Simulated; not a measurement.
MgO (rock salt) was relaxed and computed twice (plane waves, PAW), once with PBE and once with r²SCAN.

```json
[
 {"": "cell", "run 1": "a = 4.204 Å, b = 4.204 Å, c = 4.204 Å, α = 90.00°, β = 90.00°, γ = 90.00°", "run 2": "a = 4.2539 Å, b = 4.2539 Å, c = 4.2539 Å, α = 90.00°, β = 90.00°, γ = 90.00°"},
 {"": "gap (eV)", "run 1": "5.69", "run 2": "4.46"},
 {"": "ΔH_f (eV/atom)", "run 1": "-2.95", "run 2": "-2.67"},
 {"": "B₀ by P(V) fit (GPa)", "run 1": "167", "run 2": "149"},
 {"": "electron conductivity mass (mₑ)", "run 1": "0.36", "run 2": "0.34"}
]
```

Problem. Which run used which functional?

Solution. Run 1 is r²SCAN, run 2 is PBE.

All cells were relaxed under the symmetry of their starts (and spin orders); stability against distortions was not tested throughout.

Potentials: the later of the program's two PAW sets.

The program is a plane-wave DFT code.

Formation energies count from the lowest solids of the elements computed at the same level, not from gases.
